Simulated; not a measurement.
An ordered 4-atom cell of LaScN2 on the wurtzite lattice (P3m1), relaxed with r2SCAN, was run under altered settings. All numbers are computed, without spin polarisation but where a row says otherwise.

```
Sc La N
1.0
     3.81986    0.00000    0.00000
    -1.90993    3.30810    0.00000
     0.00000    0.00000    5.71957
Sc La N
1 1 2
Direct
  0.33333 0.66667 0.99611
  0.66667 0.33333 0.47649
  0.33333 0.66667 0.35227
  0.66667 0.33333 0.92513
```

The base run's other keys:
```yaml
kpoints:
  mp_grid: { grid: [6, 6, 4] }
hamiltonian:
  xc: r2scan
scf:
  occupations: { method: fixed }
  n_extra_bands: 5
```

It takes 9 iterations with 1839 plane waves at 500 eV and 24 k points, and leaves a mean stress of -0.01 GPa. The gap over this mesh is 2.354 eV.

Outcomes, with energy and stress as changes against the base:
```csv
setting,outcome,ΔF (meV/atom),Δ mean stress (GPa),gap on the mesh (eV),iterations
basis.ecutrho_ratio: 12,converged,0.0,0.00,2.354,9
accuracy: low,converged,0.0,0.00,2.354,9
basis.ecutwfc: 0,refused,–,–,–,–
scf.occupations: gaussian 0.05,converged,0.0,0.00,2.354,9
magnetization.initial_magnetization: 0.5,refused,–,–,–,–
scf.max_iter: 2,not converged,–,–,–,2
basis.xc_grid: 1,converged,-0.2,+0.02,2.355,9
"kpoints.mp_grid.grid: [4, 4, 4]",converged,-1.9,-0.08,2.354,9
scf.max_iter: 5,not converged,–,–,–,5
scf.n_extra_bands: 1,converged,0.0,0.00,2.354,9
hamiltonian.xc: scan,refused,–,–,–,–
hamiltonian.xc: pw91,refused,–,–,–,–
```
A dash marks a value that wasn't obtained or can't be compared. Stress is positive in compression.

- basis.ecutwfc: 0. The program doesn't start. Error: invalid value for `basis.ecutwfc`: must be finite and > 0; got 0 eV
- magnetization.initial_magnetization: 0.5. The program doesn't start. Error: inconsistent input (scf.occupations.method, magnetization): a σ = 0 step fill (method: fixed, or a smearing width below the step floor) with no hard lock on the total moment puts the same N_el/2 bands in each spin channel, which gives a total moment of zero, but the starting moments sum to +0.5000 μB […]
- scf.max_iter: 2. No converged result was reached. It stopped after 2 iterations; the base needs 9. Nothing that it printed is a property of the solid. Error: did not converge after 2 iterations: dr2 = 1.67e-2 (threshold 1.00e-7), under the density mixer `msr1`, which `scf.mixing.algorithm: auto` chose by the deck's other keys (type `scf.mixing.algorithm: msr1` to keep it) […]
- kpoints.mp_grid.grid: [4, 4, 4]. The free energy moves by -1.9 meV an atom, the mean stress by -0.08 GPa and the gap on the mesh by 0.000 eV (to 2.354). The mesh is too coarse.
- scf.max_iter: 5. The calculation stopped without meeting its thresholds. It stopped after 5 iterations; the base needs 9. Nothing that it printed is a property of the solid. Error: did not converge after 5 iterations: dr2 = 6.90e-5 (threshold 1.00e-7), under the density mixer `msr1`, which `scf.mixing.algorithm: auto` chose by the deck's other keys (type `scf.mixing.algorithm: msr1` to keep it) […]
- hamiltonian.xc: scan. It is rejected at once. Error: YAML parse error: line 14 column 7: hamiltonian.xc: unknown variant `scan`, expected one of […]
- hamiltonian.xc: pw91. The input is refused before any iteration. Error: YAML parse error: line 14 column 7: hamiltonian.xc: unknown variant `pw91`, expected one of […]

Within 1 meV an atom, 0.1 GPa and 0.005 eV of the base stay: basis.ecutrho_ratio: 12; accuracy: low; scf.occupations: gaussian 0.05; basis.xc_grid: 1; scf.n_extra_bands: 1.

The runs are scalar-relativistic, without spin-orbit coupling.
